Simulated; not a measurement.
SrZn$_{2}$As$_{2}$:
```yaml
crystal:
  lattice:
    - [4.25669, 0.00000, 0.00000]
    - [-2.12835, 3.68641, 0.00000]
    - [0.00000, 0.00000, 7.30750]
  atoms:
    - { symbol: Sr, position: [0.00000, 0.00000, 0.00000] }
    - { symbol: Zn, position: [0.66667, 0.33333, 0.37054] }
    - { symbol: Zn, position: [0.33333, 0.66667, 0.62946] }
    - { symbol: As, position: [0.66667, 0.33333, 0.72931] }
    - { symbol: As, position: [0.33333, 0.66667, 0.27069] }
```

Relaxed with PBE. Special points in fractions of this cell's reciprocal vectors: Γ (0.000, 0.000, 0.000); M (0.500, 0.000, 0.000); K (0.333, 0.333, 0.000); A (0.000, 0.000, 0.500); L (0.500, 0.000, 0.500); H (0.333, 0.333, 0.500).

List the band energies nearest the valence-band maximum at these points for plane-wave PAW PBE.

In eV from the valence-band maximum; about four levels below and three above (degenerate sets whole), none deeper than 8.9 eV; points with the same levels are listed once.

| k | below | above |
|---|---|---|
| Γ | -1.26 -1.26 -0.10 0.00 0.00 | 0.25 0.66 2.12 |
| M | -2.65 -2.22 -2.09 -1.39 | 0.73 2.71 2.71 |
| K | -3.98 -2.13 -2.13 -2.02 | 3.10 3.10 3.14 |
| A | -0.83 -0.83 -0.68 -0.68 | 0.29 1.58 2.93 2.93 |
| L | -2.61 -2.45 -1.03 -1.03 | 1.11 1.56 2.05 |
| H | -3.57 -2.68 -1.84 -1.84 | 2.01 2.01 4.38 |

Space group P-3m1. The first step of the workflow began from a Materials Project structure, measured or hypothetical; the Crystallography Open Database copy checked does not list it. Its standing as an ambient phase is unchecked. The PBE relaxation kept the symmetry of its start; its stability against distortions is not shown here. Spin–orbit coupling is left out wherever it is not named.

Potentials: the later of the program's two PAW sets.
